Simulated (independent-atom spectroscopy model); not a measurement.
## X-ray reflectivity of V / Si

Simulated: specular X-ray reflectivity by Parratt recursion with Névot-Croce roughness and Henke factors; no beam divergence or background; θ is the grazing angle of incidence, not 2θ. Photon energy 17479.3 eV; layers from the top.

| layer | density (g/cm³) | thickness (nm) | roughness of its top (nm) |
| --- | --- | --- | --- |
| V | 5.7 | 2.33 | 0.74 |
| Si | 2.33 | substrate | 0.59 |

| θ (°) | log₁₀ R |
| --- | --- |
| 0.1 | -0.03 |
| 0.15 | -1.15 |
| 0.2 | -1.58 |
| 0.25 | -1.90 |
| 0.3 | -2.19 |
| 0.35 | -2.46 |
| 0.4 | -2.73 |
| 0.45 | -3.01 |
| 0.5 | -3.31 |
| 0.55 | -3.62 |
| 0.6 | -3.96 |
| 0.65 | -4.33 |
| 0.7 | -4.76 |
| 0.75 | -5.26 |
| 0.8 | -5.89 |
| 0.85 | -6.82 |
| 0.9 | -7.39 |
| 0.95 | -6.83 |
| 1 | -6.66 |
| 1.05 | -6.66 |
| 1.1 | -6.75 |
| 1.15 | -6.90 |
| 1.2 | -7.09 |
| 1.25 | -7.32 |
| 1.3 | -7.58 |
| 1.35 | -7.87 |
| 1.4 | -8.18 |
| 1.45 | -8.51 |
| 1.5 | -8.85 |

The reflectivity stays below one half from 0.15° on. Away from its ends the grid shows 1 minimum deeper than 0.02 in log₁₀ R, and log₁₀ R is -8.8 at 1.5°.
